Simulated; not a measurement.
input.yaml

```yaml
crystal:
  lattice:
    - [0.0, 4.230976519, 4.230976519]
    - [4.230976519, 0.0, 4.230976519]
    - [4.230976519, 4.230976519, 0.0]
  atoms:
    - { symbol: Ca, position: [0.5, 0.5, 0.5] }
    - { symbol: Ca, position: [0.25, 0.25, 0.25] }
    - { symbol: Ca, position: [0.75, 0.75, 0.75] }
    - { symbol: Mg, position: [0.0, 0.0, 0.0] }
basis:
  ecutwfc: 420
kpoints:
  mp_grid: { grid: [10, 10, 10] }
hamiltonian:
  xc: pbesol
scf:
  occupations: { method: gaussian, width: 0.1 }
output:
  forces: true
  stress: true
  eigenvalues: true
```

It can be run as
```bash
dft run input.yaml --threads 1 --pin off --backend cpu --events-out ev --progress --plain --runs-dir out  # memory cap (--max-ram) not shown
```

Theory: DFT PBEsol, scalar-relativistic, plane waves, PAW.

Abridged output:

```
Pseudopotentials: kind: paw
Pseudopotential: Ca, paw, valence charge 10, recommended cutoff 420 eV (normal)
Pseudopotential: Mg, paw, valence charge 10, recommended cutoff 420 eV (normal)
Functional definition: PBEsol
Crystal: 4 atoms, lattice volume = 151.479 Å³
Basis set: ecut = 420 eV, 2891 PW (Γ), exchange–correlation on 80×80×80 points (8 copies of the dense FFT grid, shifted against one another)
Bands: 24, of which v1, the nominal top of the filled ones, is band 20 counted from 1 (19 counted from 0)
Symmetry: 48 space group operations
Space group: Fm-3m (ITA 225), of the structure as read, at distance tolerance 5.3e-5 Å
k-points: 47 of 1000
Initial density: superposition of atomic densities (neutral atoms: chi_scale 0, normalization atom), corrected by the library's trained network
Initial wavefunctions: pseudopotential atomic-orbital guess
Functional: x = pbesol(κ = 0.804, μ = 0.12345679), c = pbesol(β = 0.046)
SCF iter   1: F=—  HF=-7293.205295 eV  |F-HF|=—  |Δ(HF+E_count)|=         —  Δρ=1.92e-3  dr2=5.18e-3  ethr=1.77e-3  ⟨swp⟩=7.9  Hψ=6107  notcnv=0
SCF iter   2: F=—  HF=-7293.204095 eV  |F-HF|=—  |Δ(HF+E_count)|=   1.20e-3  Δρ=9.16e-4  dr2=1.23e-3  ethr=1.30e-5  ⟨swp⟩=2.9  Hψ=2498  notcnv=0
SCF iter   3: F=—  HF=-7293.203723 eV  |F-HF|=—  |Δ(HF+E_count)|=   3.73e-4  Δρ=2.50e-4  dr2=1.33e-4  ethr=3.09e-6  ⟨swp⟩=2.0  Hψ=2068  notcnv=0
SCF iter   4: F=—  HF=-7293.203698 eV  |F-HF|=—  |Δ(HF+E_count)|=   2.46e-5  Δρ=9.93e-5  dr2=2.66e-5  ethr=3.32e-7  ⟨swp⟩=2.2  Hψ=1990  notcnv=0
SCF iter   5: F=—  HF=-7293.203681 eV  |F-HF|=—  |Δ(HF+E_count)|=   1.66e-5  Δρ=3.78e-5  dr2=3.35e-6  ethr=6.65e-8  ⟨swp⟩=2.0  Hψ=2019  notcnv=0
SCF iter   6: F=-7293.203680 eV  HF=-7293.203680 eV  |F-HF|=3.60e-8  |Δ(HF+E_count)|=   1.11e-6  Δρ=5.54e-6  dr2=6.91e-8  ethr=2.50e-10  ⟨swp⟩=6.0  Hψ=6264  notcnv=0
SCF 1 converged in 6 iterations: F = -7293.203680 eV  dr2 = 6.91e-8
SCF converged after 6 iterations
Free energy (F): -7293.203680 eV
Harris-Foulkes:  -7293.203680 eV  (|F-HF|=3.60e-8)
Internal energy: -7293.174524 eV  (E = F + TS)
E sigma→0 (E₀):  -7293.189102 eV
Entropy (-TS):   -0.029156 eV (-7.289 meV/atom)
Fermi energy:    4.779313 eV
--- Per-component energies (eV) ---
  E_band       = -889.149462
  E_kinetic    = 899.698970
  E_local      = -4252.265095  (includes V_loc(G=0)·N_el)
  E_nonlocal   = 290.428162
  E_hartree    = 1467.541084
  E_xc         = -429.995622
  E_vxc        = -539.903744  (∫ρ·V_xc dr)
  E_paw        = -2791.854148  (= ΣΔE_a)
  E_vpaw       = -222.192117  (= ΣTr[D̂ρ^β])
  E_aug_tail   = -0.000019  (compensation charges beyond the density's cutoff)
  E_ewald      = -2477.143102
  E_core_change = 0.415245  (= ΣΔE_core)
  E_smearing   = -0.029156  (= −TS)
--- Forces (eV/Å), atoms counted from 1 ---
  atom   1  Ca     0.00000000     0.00000000     0.00000000
  atom   2  Ca     0.00000000     0.00000000     0.00000000
  atom   3  Ca     0.00000000     0.00000000     0.00000000
  atom   4  Mg     0.00000000     0.00000000     0.00000000
--- Stress (GPa, compression-positive) ---
       -1.584432       0.000000       0.000000
        0.000000      -1.584432       0.000000
        0.000000       0.000000      -1.584432
  P = ⅓ Tr σ = -1.5844 GPa (-15.844 kbar)
--- Band table (eV; the first three rows and the last of 47) ---
  k-point 0: bands = ["-70.8171", "-37.7567", "-37.7567", "-37.7567", "-37.0800", "-36.9511", "-36.9484", "-18.1719", "-18.1719", "-18.1719", "-18.0335", "-18.0335", "-18.0335", "-17.9906", "-17.9906", "-17.9906", "0.3444", "4.9045", "4.9045", "4.9045", "5.2388", "5.2388", "5.7075", "5.7075"]
  k-point 1: bands = ["-70.8171", "-37.7567", "-37.7567", "-37.7567", "-37.0799", "-36.9512", "-36.9485", "-18.1727", "-18.1727", "-18.1722", "-18.0323", "-18.0323", "-18.0307", "-17.9933", "-17.9910", "-17.9910", "0.4142", "4.6347", "4.8765", "4.8765", "5.2806", "5.2806", "5.6425", "5.7297"]
  k-point 2: bands = ["-70.8171", "-37.7567", "-37.7567", "-37.7567", "-37.0796", "-36.9512", "-36.9488", "-18.1748", "-18.1748", "-18.1727", "-18.0292", "-18.0292", "-18.0237", "-18.0005", "-17.9921", "-17.9921", "0.6210", "4.0437", "4.8205", "4.8205", "5.3723", "5.3723", "5.5098", "5.7977"]
  k-point 46: bands = ["-70.8171", "-37.7567", "-37.7567", "-37.7567", "-37.0782", "-36.9509", "-36.9504", "-18.1903", "-18.1785", "-18.1682", "-18.0388", "-18.0035", "-18.0035", "-18.0033", "-18.0028", "-18.0024", "2.3207", "3.0041", "3.3619", "3.3922", "5.3344", "5.5957", "5.9340", "6.1541"]
```

Self-consistency was reached.

The PBEsol single point behind this (4 atoms in its input) took 5.8 s (wall time) on one thread (processor not recorded). The program was a development build.
